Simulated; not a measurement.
A film clamped on a beam works by its effective transverse coefficient e₃₁,f, which adds the part that comes from the free strain along the normal.

The reference row is AlN. c-oriented films; the sign of axis 3 is chosen so that e₃₃ is positive. Field 50 V/μm.

Where the numbers come from: e₃₁, e₃₃, C₁₃, C₃₃: r²SCAN, relaxed-ion tensors by finite strain, axis 3 along c; ε₃₃: r²SCAN, linear response at fixed cell.

Started from generated or typed cells, with no claim that the phase is known: 6H-AlN. Runs started from generated or typed cells of the structure named: AlN; ZnS; 4H-SiC. Over 15 meV/atom above the lowest phase of their formula at hand: 6H-AlN (17 meV/atom, r²SCAN). Spin–orbit coupling is left out unless named.

Definitions used: e₃₁,f = e₃₁ − e₃₃ C₁₃/C₃₃; d₃₃,f = e₃₃/C₃₃; stress = |e₃₁,f| × field; figure = e₃₁,f²/(ε₀ε₃₃) = e₃₁,f²/(0.008854 ε₃₃) in GPa.

| crystal | e₃₁ (C/m²) | e₃₃ (C/m²) | C₁₃ (GPa) | C₃₃ (GPa) | ε₃₃ (static) | e₃₁,f (C/m²) | d₃₃,f (pm/V) | film stress (MPa) | harvesting figure (GPa) |
|---|---|---|---|---|---|---|---|---|---|
| 6H-AlN | −0.38 | 0.84 | 86 | 448 | 8.34 | ? | ? | ? | ? |
| AlN (wurtzite), reference | −0.58 | 1.49 | 105 | 385 | 9.12 | −0.986 | 3.9 | 49 | 12 |
| AgI (wurtzite) | −0.13 | 0.23 | 24 | 40 | 6.60 | ? | ? | ? | ? |
| ZnS (wurtzite) | −0.15 | 0.16 | 45 | 152 | 8.77 | ? | ? | ? | ? |
| 4H-SiC | −0.04 | 0.11 | 51 | 575 | 10.4 | −0.050 | 0.19 | 2.5 | 0.027 |

Question: Complete the blanks.

Answer: 
- ZnS: e₃₁,f = −0.15 − 0.16 × 45/152 = −0.197 C/m²; d₃₃,f = 1000 × 0.16/152 = 1.1 pm/V; film stress: |−0.197| × 50 = 9.9 MPa; harvesting figure: (−0.197)²/(0.008854 × 8.77) = 0.50 GPa.
- AgI: e₃₁,f = −0.13 − 0.23 × 24/40 = −0.268 C/m²; d₃₃,f = 1000 × 0.23/40 = 5.8 pm/V; film stress: |−0.268| × 50 = 13 MPa; harvesting figure: (−0.268)²/(0.008854 × 6.60) = 1.2 GPa.
- 6H-AlN: e₃₁,f = −0.38 − 0.84 × 86/448 = −0.541 C/m²; d₃₃,f = 1000 × 0.84/448 = 1.9 pm/V; film stress: |−0.541| × 50 = 27 MPa; harvesting figure: (−0.541)²/(0.008854 × 8.34) = 4.0 GPa.

In order of harvesting figure, highest first: AlN (12 ± 2.8), 6H-AlN (4.0 ± 0.94), AgI (1.2 ± 0.29), ZnS (0.50 ± 0.12), 4H-SiC (0.027 ± 0.0066). The ± follows from allowances picked for this note (e₃₁ 12 %, e₃₃ 12 %, C₁₃ 5 %, C₃₃ 5 %, ε₃₃ 8 %, 12 % for the model), carried to first order and added in quadrature; ≈ joins neighbours closer than their two ± added in quadrature. On this figure 0 of 4 candidates do clearly better than the reference.

Single-domain 0 K values; domain walls add much in ferroelectric films. Where several phases of a formula are at hand, those over 0.1 eV/atom above the lowest were not drawn (by r²SCAN where it compared them, else by the largest value; a layered or molecular lowest phase counts only with a dispersion term); other phases could lie lower still. Rows were sampled with a lean to familiar crystals, related or not, whatever their agreement with measurement; tables with many equal figures were not kept. Limits of the draw: polar uniaxial crystals, |e₃₃| over 0.1 C/m², ε₃₃ under 300; no unfamiliar magnets, and cubic perovskites only if shown or known to be stable. As a rule kept out of such tables: 4f compounds, open-shell compounds run without a Hubbard term, cells found unstable in the tests at hand, cells close to a higher symmetry, and runs set to a pressure or over 12 % in volume from the crystal's fullest run.
